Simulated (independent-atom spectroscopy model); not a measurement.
X-ray reflectivity of SnO₂ / SiC

Model calculation of the specular X-ray reflectivity by Parratt recursion with Névot-Croce roughness and Henke factors; no beam divergence or background; θ is the grazing angle of incidence, not 2θ. Photon energy 10000 eV; layers from the top.

| layer | density (g/cm³) | thickness (nm) | roughness of its top (nm) |
| --- | --- | --- | --- |
| SnO₂ | 6.18 | 19 | 0.92 |
| SiC | 3.21 | substrate | 0.61 |

(θ (°), log₁₀ R): (0.090, -0.02), (0.130, -0.03), (0.170, -0.04), (0.210, -0.07), (0.250, -0.14), (0.290, -0.48), (0.330, -1.60), (0.370, -1.35), (0.410, -1.59), (0.450, -2.41), (0.490, -2.42), (0.530, -2.21), (0.570, -2.48), (0.610, -3.28), (0.650, -3.27), (0.690, -2.94), (0.730, -3.09), (0.770, -3.75), (0.810, -4.33), (0.850, -3.67), (0.890, -3.64), (0.930, -4.06), (0.970, -5.49), (1.010, -4.55), (1.050, -4.24), (1.090, -4.42), (1.130, -5.20), (1.170, -5.87), (1.210, -4.95), (1.250, -4.89), (1.290, -5.28), (1.330, -6.44), (1.370, -5.83), (1.410, -5.48), (1.450, -5.61), (1.490, -6.15), (1.530, -6.64), (1.570, -6.18), (1.610, -6.10), (1.650, -6.35)

The reflectivity stays below one half from 0.29° on. Away from its ends the grid shows 8 minima deeper than 0.02 in log₁₀ R, and log₁₀ R is -6.3 at 1.65°.
